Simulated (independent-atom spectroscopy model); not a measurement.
X-ray reflectivity of Pt / MgO

Calculated: specular X-ray reflectivity by Parratt recursion with Névot-Croce roughness and Henke factors; no beam divergence or background; θ is the grazing angle of incidence, not 2θ. Photon energy 10000 eV; layers from the top.

```
layer  density (g/cm³)  thickness (nm)  roughness of its top (nm)
   Pt            18.63            1.87                       0.49
  MgO             3.58       substrate                       0.62
```

```
θ (°)  log₁₀ R
  0.1    -0.02
 0.15    -0.03
  0.2    -0.05
 0.25    -0.40
  0.3    -0.62
 0.35    -0.80
  0.4    -0.95
 0.45    -1.09
  0.5    -1.22
 0.55    -1.35
  0.6    -1.47
 0.65    -1.59
  0.7    -1.71
 0.75    -1.83
  0.8    -1.95
 0.85    -2.07
  0.9    -2.20
 0.95    -2.32
    1    -2.45
 1.05    -2.58
  1.1    -2.72
 1.15    -2.85
  1.2    -3.00
 1.25    -3.14
  1.3    -3.29
 1.35    -3.45
  1.4    -3.61
 1.45    -3.78
  1.5    -3.95
 1.55    -4.12
  1.6    -4.30
 1.65    -4.47
  1.7    -4.65
 1.75    -4.82
  1.8    -4.98
 1.85    -5.12
  1.9    -5.24
 1.95    -5.34
    2    -5.43
 2.05    -5.50
```

The reflectivity stays below one half from 0.25° on. Away from its ends the grid shows no minima deeper than 0.02 in log₁₀ R, and log₁₀ R is -5.5 at 2.05°.
